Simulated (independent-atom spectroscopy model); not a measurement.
Ion backscattering of Zr₂Al

Material: Zr₂Al, density 5.635 g/cm³ (from a DFT-relaxed cell). Simulated ion backscattering from a thin film (Rutherford cross sections with L'Ecuyer screening, mean atomic weights, no energy loss or resonances); ideal resolution, and atoms about as light as the ion give no peak.

Input settings:

```yaml
task: "rbs"
elements: ["Zr", "Al"]
counts: [2, 1]
density: 5.635   # g/cm^3
ion: "He"
ion_energy: 1.5   # MeV
scattering_angle: 165   # deg
```

Conditions: 1.5 MeV ⁴He ions, scattering angle 165°.

```csv
energy (keV),assignment,relative intensity,kinematic factor,cross section (b/sr)
833,Al,5.1,0.5556,0.385
1262,Zr,100.0,0.8414,3.77
```
